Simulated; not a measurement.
A run. Input:

Input:
```yaml
crystal:
  lattice:
    - [7.0003353121, 0.0, 0.0]
    - [0.0, 4.3191807632, 0.0]
    - [0.0, 0.0, 7.0883772218]
  atoms:
    - { symbol: Y, position: [0.0136734999, 0.75, 0.1871647595] }
    - { symbol: Y, position: [0.9863265, 0.25, 0.8128352405] }
    - { symbol: Y, position: [0.4863265, 0.25, 0.6871647595] }
    - { symbol: Y, position: [0.5136735, 0.75, 0.3128352405] }
    - { symbol: Si, position: [0.3057928385, 0.25, 0.1054866498] }
    - { symbol: Si, position: [0.6942071615, 0.75, 0.8945133502] }
    - { symbol: Si, position: [0.1942071615, 0.75, 0.6054866498] }
    - { symbol: Si, position: [0.8057928385, 0.25, 0.3945133502] }
    - { symbol: Ru, position: [0.6524025363, 0.25, 0.0670038767] }
    - { symbol: Ru, position: [0.3475974637, 0.75, 0.9329961233] }
    - { symbol: Ru, position: [0.8475974637, 0.75, 0.5670038767] }
    - { symbol: Ru, position: [0.1524025363, 0.25, 0.4329961233] }
kpoints:
  mp_grid: { grid: [6, 10, 6] }
hamiltonian:
  xc: r2scan
  pseudopotentials: { paw: { folder: ./paw }, kind: paw }
scf:
  occupations: { method: gaussian, width: 0.05 }
relax:
  f_tol: 0.01
  max_steps: 60
  cell: { stress_tol: 0.015 }
output: { eigenvalues: true }
```

Output (shortened):

```
Pseudopotential: Y, paw, valence charge 11
Pseudopotential: Si, paw, valence charge 4
Pseudopotential: Ru, paw, valence charge 16
Functional definition: r2SCAN
Crystal: 12 atoms, lattice volume = 214.322 Å³
Basis set: ecut = 500 eV, 5407 PW (Γ), exchange–correlation on 216×128×216 points (64 copies of the dense FFT grid, shifted against one another)
Bands: 75, of which v1, the nominal top of the filled ones, is band 62 counted from 1 (61 counted from 0)
Symmetry: 8 space group operations
Space group: Pnma (ITA 62), of the structure as read, at distance tolerance 6.0e-5 Å
k-points: 96 of 360
SCF iter   1: F=—  HF=-41583.102034 eV  |F-HF|=—  |Δ(HF+E_count)|=         —  Δρ=1.75e-1  dr2=1.24e2  dr2_τ=4.62e0  ethr=3.10e-3  ⟨swp⟩=6.1  Hψ=27098  notcnv=0  defer=24
preconditioner: auto → Kerker (q_TF=auto, 2.490 Å⁻¹)
SCF iter   2: F=—  HF=-41569.529692 eV  |F-HF|=—  |Δ(HF+E_count)|=    1.36e1  Δρ=6.69e-2  dr2=1.64e1  dr2_τ=7.70e0  ethr=3.10e-3  ⟨swp⟩=4.0  Hψ=19023  notcnv=0  defer=463
SCF iter   3: F=—  HF=-41568.477146 eV  |F-HF|=—  |Δ(HF+E_count)|=    1.05e0  Δρ=1.72e-2  dr2=6.00e-1  dr2_τ=2.54e-2  ethr=3.10e-3  ⟨swp⟩=3.0  Hψ=14536  notcnv=0  defer=522
SCF iter   4: F=—  HF=-41568.677790 eV  |F-HF|=—  |Δ(HF+E_count)|=   2.01e-1  Δρ=4.94e-3  dr2=4.13e-2  dr2_τ=2.47e-2  ethr=4.84e-4  ⟨swp⟩=3.1  Hψ=11451  notcnv=0  defer=522
SCF iter   5: F=—  HF=-41568.702858 eV  |F-HF|=—  |Δ(HF+E_count)|=   2.51e-2  Δρ=1.87e-3  dr2=9.13e-3  dr2_τ=4.40e-4  ethr=3.33e-5  ⟨swp⟩=2.0  Hψ=10277  notcnv=0  defer=522
SCF iter   6: F=—  HF=-41568.706922 eV  |F-HF|=—  |Δ(HF+E_count)|=   4.06e-3  Δρ=4.54e-4  dr2=6.64e-4  dr2_τ=1.68e-5  ethr=7.36e-6  ⟨swp⟩=2.0  Hψ=9941  notcnv=0  defer=522
SCF iter   7: F=—  HF=-41568.707531 eV  |F-HF|=—  |Δ(HF+E_count)|=   6.09e-4  Δρ=1.94e-4  dr2=2.03e-4  dr2_τ=6.25e-6  ethr=5.35e-7  ⟨swp⟩=2.0  Hψ=10731  notcnv=0  defer=522
SCF iter   8: F=—  HF=-41568.707554 eV  |F-HF|=—  |Δ(HF+E_count)|=   2.29e-5  Δρ=5.42e-5  dr2=1.54e-5  dr2_τ=5.08e-7  ethr=1.63e-7  ⟨swp⟩=2.0  Hψ=9557  notcnv=0  defer=522
SCF iter  10: F=-41568.707977 eV  HF=-41568.707977 eV  |F-HF|=2.38e-9  |Δ(HF+E_count)|=   8.77e-9  Δρ=2.64e-6  dr2=2.21e-8  dr2_τ=7.52e-10  ethr=8.06e-11  ⟨swp⟩=14.3  Hψ=34952  notcnv=0
SCF 1 converged in 10 iterations: F = -41568.707977 eV  dr2 = 2.21e-8
relax step   1: F+E_penalty+E_count = -41568.70797711 eV  Δ(F+E_penalty+E_count) = +0.000e0 eV  max|allowed force component| = 1.265e-2 eV/Å  Δτ_max = 0.0000 Å  P = -0.040 GPa  Ω = 214.322 Å³  (10 SCF iters, dr2 threshold 1.00e-7 eV, accepted)
Crystal: 12 atoms, lattice volume = 214.146 Å³
iter 1 solved again at ethr=2.47e-7 eV; its pass at ethr=3.10e-3 eV (dr2=3.07e-4 eV) is discarded
SCF iter   1: F=—  HF=-41568.705943 eV  |F-HF|=—  |Δ(HF+E_count)|=         —  Δρ=3.45e-4  dr2=3.07e-4  dr2_τ=3.02e-3  ethr=2.47e-7  ⟨swp⟩=2.3  Hψ=29994  notcnv=0
preconditioner: auto → Kerker (q_TF=auto, 2.491 Å⁻¹)
SCF iter   2: F=—  HF=-41568.707568 eV  |F-HF|=—  |Δ(HF+E_count)|=   1.62e-3  Δρ=1.89e-4  dr2=5.66e-5  dr2_τ=1.69e-5  ethr=2.47e-7  ⟨swp⟩=2.0  Hψ=12796  notcnv=0
SCF iter   3: F=—  HF=-41568.707561 eV  |F-HF|=—  |Δ(HF+E_count)|=   7.08e-6  Δρ=1.07e-4  dr2=1.55e-5  dr2_τ=1.17e-6  ethr=4.57e-8  ⟨swp⟩=2.2  Hψ=9149  notcnv=0
SCF iter   4: F=—  HF=-41568.707991 eV  |F-HF|=—  |Δ(HF+E_count)|=   4.30e-4  Δρ=3.13e-5  dr2=1.66e-6  dr2_τ=1.16e-7  ethr=1.25e-8  ⟨swp⟩=2.1  Hψ=11235  notcnv=0
SCF iter   5: F=—  HF=-41568.707992 eV  |F-HF|=—  |Δ(HF+E_count)|=   2.34e-7  Δρ=1.09e-5  dr2=2.36e-7  dr2_τ=1.42e-8  ethr=1.33e-9  ⟨swp⟩=2.2  Hψ=10575  notcnv=0
SCF iter   6: F=-41568.707992 eV  HF=-41568.707992 eV  |F-HF|=1.91e-9  |Δ(HF+E_count)|=   8.29e-8  Δρ=1.79e-6  dr2=1.02e-8  dr2_τ=6.23e-10  ethr=1.69e-11  ⟨swp⟩=4.4  Hψ=31846  notcnv=0
SCF 2 converged in 6 iterations: F = -41568.707992 eV  dr2 = 1.02e-8
relax step   2: F+E_penalty+E_count = -41568.70799165 eV  Δ(F+E_penalty+E_count) = -1.454e-5 eV  max|allowed force component| = 1.221e-2 eV/Å  Δτ_max = 0.0032 Å  P = +0.079 GPa  Ω = 214.146 Å³  energy of the carried Pulay correction = +5.451e-5 eV  (6 SCF …
Crystal: 12 atoms, lattice volume = 214.260 Å³
iter 1 solved again at ethr=7.94e-8 eV; its pass at ethr=3.10e-3 eV (dr2=9.84e-5 eV) is discarded
SCF iter   1: F=—  HF=-41568.707271 eV  |F-HF|=—  |Δ(HF+E_count)|=         —  Δρ=1.82e-4  dr2=9.91e-5  dr2_τ=7.00e-4  ethr=7.94e-8  ⟨swp⟩=2.0  Hψ=29126  notcnv=0
preconditioner: auto → Kerker (q_TF=auto, 2.491 Å⁻¹)
SCF iter   2: F=—  HF=-41568.707655 eV  |F-HF|=—  |Δ(HF+E_count)|=   3.84e-4  Δρ=9.86e-5  dr2=1.69e-5  dr2_τ=5.87e-6  ethr=7.94e-8  ⟨swp⟩=2.0  Hψ=12786  notcnv=0
SCF iter   3: F=—  HF=-41568.707653 eV  |F-HF|=—  |Δ(HF+E_count)|=   2.02e-6  Δρ=5.48e-5  dr2=4.05e-6  dr2_τ=2.39e-7  ethr=1.36e-8  ⟨swp⟩=2.2  Hψ=8993  notcnv=0
SCF iter   4: F=—  HF=-41568.708075 eV  |F-HF|=—  |Δ(HF+E_count)|=   4.22e-4  Δρ=9.67e-6  dr2=1.73e-7  dr2_τ=2.28e-8  ethr=3.27e-9  ⟨swp⟩=2.0  Hψ=10214  notcnv=0
SCF iter   5: F=—  HF=-41568.708075 eV  |F-HF|=—  |Δ(HF+E_count)|=   8.05e-8  Δρ=4.58e-6  dr2=3.63e-8  dr2_τ=3.11e-9  ethr=1.39e-10  ⟨swp⟩=2.1  Hψ=10731  notcnv=0
SCF iter   6: F=—  HF=-41568.708075 eV  |F-HF|=—  |Δ(HF+E_count)|=   2.03e-8  Δρ=7.44e-7  dr2=1.66e-9  dr2_τ=8.83e-11  ethr=2.93e-11  ⟨swp⟩=2.0  Hψ=11243  notcnv=0
SCF iter   7: F=—  HF=-41568.708075 eV  |F-HF|=—  |Δ(HF+E_count)|=   1.09e-9  Δρ=2.17e-7  dr2=1.40e-10  dr2_τ=4.54e-12  ethr=1.34e-12  ⟨swp⟩=2.0  Hψ=11250  notcnv=0
SCF iter   8: F=—  HF=-41568.708075 eV  |F-HF|=—  |Δ(HF+E_count)|=  1.38e-10  Δρ=7.62e-8  dr2=1.76e-11  dr2_τ=8.00e-13  ethr=1.00e-12  ⟨swp⟩=1.2  Hψ=7467  notcnv=0
SCF iter   9: F=-41568.708075 eV  HF=-41568.708075 eV  |F-HF|=0.00e0  |Δ(HF+E_count)|=    0.00e0  Δρ=2.37e-8  dr2=2.09e-12  dr2_τ=8.18e-14  ethr=1.00e-12  ⟨swp⟩=6.3  Hψ=30004  notcnv=0
SCF 3 converged in 9 iterations: F = -41568.708075 eV  dr2 = 2.09e-12
relax step   3: F+E_penalty+E_count = -41568.70807535 eV  Δ(F+E_penalty+E_count) = -9.824e-5 eV  max|allowed force component| = 2.559e-3 eV/Å  Δτ_max = 0.0017 Å  P =  0.000 GPa  Ω = 214.260 Å³  energy of the carried Pulay correction = +1.928e-5 eV  (9 SCF iters, accepted)
Crystal: 12 atoms, lattice volume = 214.260 Å³
iter 1 solved again at ethr=3.58e-7 eV; its pass at ethr=3.10e-3 eV (dr2=4.44e-4 eV) is discarded
SCF iter   1: F=—  HF=-41568.707639 eV  |F-HF|=—  |Δ(HF+E_count)|=         —  Δρ=1.37e-6  dr2=4.18e-9  dr2_τ=1.72e-9  ethr=3.58e-7  ⟨swp⟩=3.2  Hψ=45360  notcnv=0
preconditioner: auto → Kerker (q_TF=auto, 2.491 Å⁻¹)
SCF iter   2: F=—  HF=-41568.708056 eV  |F-HF|=—  |Δ(HF+E_count)|=   4.17e-4  Δρ=8.09e-7  dr2=1.40e-9  dr2_τ=1.15e-9  ethr=3.37e-12  ⟨swp⟩=4.0  Hψ=22135  notcnv=0
SCF iter   3: F=—  HF=-41568.708056 eV  |F-HF|=—  |Δ(HF+E_count)|=  7.28e-12  Δρ=5.15e-7  dr2=3.16e-10  dr2_τ=9.42e-11  ethr=1.13e-12  ⟨swp⟩=1.0  Hψ=7202  notcnv=0
SCF iter   4: F=—  HF=-41568.708056 eV  |F-HF|=—  |Δ(HF+E_count)|=  7.28e-12  Δρ=3.42e-7  dr2=1.74e-10  dr2_τ=4.52e-11  ethr=1.00e-12  ⟨swp⟩=1.0  Hψ=7200  notcnv=0
SCF iter   5: F=—  HF=-41568.708056 eV  |F-HF|=—  |Δ(HF+E_count)|=  2.18e-11  Δρ=7.76e-8  dr2=1.16e-11  dr2_τ=1.61e-12  ethr=1.00e-12  ⟨swp⟩=1.0  Hψ=7200  notcnv=0
SCF iter   6: F=-41568.708056 eV  HF=-41568.708056 eV  |F-HF|=7.28e-12  |Δ(HF+E_count)|=    0.00e0  Δρ=4.43e-8  dr2=6.33e-12  dr2_τ=1.21e-12  ethr=1.00e-12  ⟨swp⟩=6.1  Hψ=29833  notcnv=0
SCF 4 converged in 6 iterations: F = -41568.708056 eV  dr2 = 6.33e-12
relax step   4: F+E_penalty+E_count = -41568.70805627 eV  Δ(F+E_penalty+E_count) = +1.908e-5 eV  max|allowed force component| = 2.559e-3 eV/Å  Δτ_max = 0.0000 Å  P =  0.000 GPa  Ω = 214.260 Å³  stress off target by 1.07e-2 GPa  SCF on the basis re-selected at …
basis re-selected at this cell: Δ(F+E_penalty+E_count) = +1.908e-5 eV, ΔP =  0.000 GPa vs the last step
the relaxation is at rest under the 8 symmetry operations that the run kept from its start: a minimum is not shown …
SCF converged after 6 iterations
Stability not checked: this state was not tested for a lower state beside it, because too few of the mixer's solves of this state at the end of the SCF gave a …
Free energy (F): -41568.708056 eV
Harris-Foulkes:  -41568.708056 eV  (|F-HF|=7.28e-12)
Internal energy: -41568.695954 eV  (E = F + TS)
E sigma→0 (E₀):  -41568.702005 eV
Entropy (-TS):   -0.012102 eV (-1.009 meV/atom)
Fermi energy:    14.198791 eV
--- Per-component energies (eV) ---
  E_band       = -958.763774
  E_kinetic    = 3289.844980
  E_local      = -9929.515922  (includes V_loc(G=0)·N_el)
  E_nonlocal   = 1851.218358
  E_hartree    = 3562.644650
  E_xc         = -1570.590826
  E_vxc        = -2098.433433  (∫ρ·V_xc dr)
  E_paw        = -27484.219414  (= ΣΔE_a)
  E_vpaw       = -1326.616281  (= ΣTr[D̂ρ^β])
  E_aug_tail   = 0.002479  (compensation charges beyond the density's cutoff)
  E_vtau       = 129.446830  (kinetic-family band-sum trace: ∫τ·v_τ [+ j·A + Jᵃ·Aᵃ] dr)
  E_ewald      = -11285.914906
  E_core_change = -2.165352  (= ΣΔE_core)
  E_smearing   = -0.012102  (= −TS)
  E_closure    = 0.000000  (closes the sum)
  Σ components = -41568.708056   (vs F -41568.708056, Δ=0.00e0)
  [band-id]    e_kinetic+e_local+e_nonlocal+2·e_hartree+e_vxc+e_vpaw+e_augmentation_tail+e_vtau = -958.763691   (vs E_band -958.763774, Δ=8.34e-5)
--- Forces (eV/Å), atoms counted from 1 ---
  atom   1  Y     -0.00008818     0.00000000     0.00106783
  atom   2  Y      0.00008818     0.00000000    -0.00106783
  atom   3  Y      0.00008818     0.00000000     0.00106783
  atom   4  Y     -0.00008818     0.00000000    -0.00106783
  atom   5  Si     0.00237303     0.00000000     0.00107262
  atom   6  Si    -0.00237303     0.00000000    -0.00107262
  atom   7  Si    -0.00237303     0.00000000     0.00107262
  atom   8  Si     0.00237303     0.00000000    -0.00107262
  atom   9  Ru    -0.00189275     0.00000000     0.00255872
  atom  10  Ru     0.00189275     0.00000000    -0.00255872
  atom  11  Ru     0.00189275     0.00000000     0.00255872
  atom  12  Ru    -0.00189275     0.00000000    -0.00255872
  max |Σ_I F_I| component: 9.97e-18 eV/Å
--- Stress (GPa, compression-positive) ---
       -0.008386       0.000000       0.000000
        0.000000       0.010699       0.000000
        0.000000       0.000000      -0.002753
  P = ⅓ Tr σ = -0.0001 GPa (-0.001 kbar)
--- Band table (eV; the first three rows and the last of 96) ---
  k-point 0: bands = ["-59.8778", "-59.8776", "-59.8698", "-59.8698", "-29.3491", "-29.3260", "-29.2379", "-29.2324", "-29.2187", "-29.1964", "-29.1765", "-29.1750", "-29.1688", "-29.1266", "-29.1256", "-29.1194", "-29.0710", "-29.0536", "-29.0171", …
  k-point 1: bands = ["-59.8777", "-59.8776", "-59.8698", "-59.8698", "-29.3497", "-29.3175", "-29.2681", "-29.2437", "-29.1933", "-29.1823", "-29.1764", "-29.1751", "-29.1703", "-29.1265", "-29.1257", "-29.1188", "-29.0720", "-29.0556", "-29.0143", …
  k-point 2: bands = ["-59.8777", "-59.8776", "-59.8698", "-59.8698", "-29.3448", "-29.3035", "-29.2994", "-29.2589", "-29.1866", "-29.1761", "-29.1754", "-29.1742", "-29.1461", "-29.1263", "-29.1259", "-29.1185", "-29.0729", "-29.0614", "-29.0062", …
  k-point 95: bands = ["-59.8737", "-59.8737", "-59.8737", "-59.8737", "-29.3089", "-29.3089", "-29.3089", "-29.3089", "-29.1968", "-29.1968", "-29.1968", "-29.1968", "-29.0974", "-29.0974", "-29.0974", "-29.0974", "-29.0363", "-29.0363", "-29.0363", …
--- Relaxed structure (3 steps of the walk, 2 accepted, 1 SCFs on fresh bases) ---
  F+E_penalty+E_count = -41568.70805627 eV   max|allowed force component| = 2.559e-3 eV/Å   (the final SCF, on the basis selected at the relaxed cell)
  cell:  # Å, volume = 214.2600 Å³
    - [6.998252893589596, 0.0, 0.0]
    - [0.0, 4.319143241151483, 0.0]
    - [0.0, 0.0, 7.0884906770448906]
  atoms:
    - { symbol: Y, position: [0.013437688479599795, 0.75, 0.18719344868861304] }
    - { symbol: Y, position: [0.9865623115204002, 0.25, 0.8128065513113869] }
    - { symbol: Y, position: [0.48656231152040025, 0.25, 0.6871934486886131] }
    - { symbol: Y, position: [0.5134376884795998, 0.75, 0.3128065513113869] }
    - { symbol: Si, position: [0.3056256687849972, 0.25, 0.10546119643726584] }
    - { symbol: Si, position: [0.6943743312150029, 0.75, 0.8945388035627342] }
    - { symbol: Si, position: [0.19437433121500283, 0.75, 0.6054611964372658] }
    - { symbol: Si, position: [0.8056256687849972, 0.25, 0.39453880356273413] }
    - { symbol: Ru, position: [0.6522650967027362, 0.25, 0.06705100436761313] }
    - { symbol: Ru, position: [0.3477349032972639, 0.75, 0.9329489956323869] }
    - { symbol: Ru, position: [0.8477349032972639, 0.75, 0.5670510043676131] }
    - { symbol: Ru, position: [0.15226509670273614, 0.25, 0.4329489956323869] }
```

Cost: very roughly 15 core-minutes on shared cores.

The workflow started from a Materials Project entry (that database holds measured and hypothetical structures alike); the Crystallography Open Database copy checked does not list it. Whether it is the stable phase at ambient conditions was not checked. The r²SCAN relaxation kept the symmetry of its start; whether a distortion lowers the energy is not shown. No spin polarisation was allowed. Spin–orbit coupling is left out wherever it is not named.

Potentials: the earlier of the program's two PAW sets. The files were generated under PBE; for other functionals the program regenerates the frozen cores, and for LDA and PBEsol the local potential too.

The program is a plane-wave DFT code.
